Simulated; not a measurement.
Rb$_{2}$PtF$_{6}$ in space group P-3m1 (No. 164; Rb on 2d, Pt on 1a, F on 6i) at seven volumes, DFT-LDA with PAW potentials, shape and atoms relaxed at each. One row is withheld.

| V (Å³/atom) | P (GPa) | gap on the k-mesh (eV) |
|---|---|---|
| 13.437 | 5.05 | 2.70 |
| 13.880 | ? | ? |
| 14.323 | 1.33 | 2.69 |
| 14.766 | -0.01 | 2.68 |
| 15.209 | -1.06 | 2.68 |
| 15.652 | -1.88 | 2.68 |
| 16.095 | -2.51 | 2.67 |

Problem. Fit the shown pressures and predict the withheld one.

Solution. P = (3/2)B₀(x^(7/2) − x^(5/2))[1 + (3/4)(B′ − 4)(x − 1)] with x = (V₀/V)^(2/3). Least squares on the six rows gives V₀ = 14.764 Å³/atom, B₀ = 39.2 GPa, B′ = 6.76. At V = 13.880, x = 1.0420 and P = 2.98 GPa. The run itself gave 3.04 GPa.

The gap hardly changes with volume: it falls from 2.70 to 2.67 eV over the whole range, and is 2.70 eV in the withheld row.

The first step of the workflow began from a Materials Project structure, measured or hypothetical; the Crystallography Open Database copy checked does not list it. Its standing as an ambient phase is unchecked. The cell was relaxed with LDA under the symmetry of its start; phonons on a q-mesh show no instability. The run is not spin-polarised. Spin–orbit coupling is left out wherever it is not named.

Potentials: the later of the program's two PAW sets.
